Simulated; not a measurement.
Data:

KI:
```
CELL_PARAMETERS angstrom
      0.00000     3.40873     3.40873
      3.40873     0.00000     3.40873
      3.40873     3.40873     0.00000
ATOMIC_POSITIONS crystal
  K  0.00000 0.00000 0.00000
  I  0.50000 0.50000 0.50000
```

This is the LDA-relaxed structure.

All from LDA (plane waves, PAW), unless another level is named.

Predict the static dielectric constant ε0 (ions relaxed, cell fixed).

5.05.

And the electronic dielectric constant ε∞ (DFPT)?

3.12.

And the Born charges (a third of the trace)?

K +1.11, I -1.11 e.

Space group Fm-3m (rock salt). The cell was relaxed with LDA under the symmetry of its start; phonons on a q-mesh show no instability. Spin–orbit coupling is left out wherever it is not named.

Potentials: the later of the program's two PAW sets.
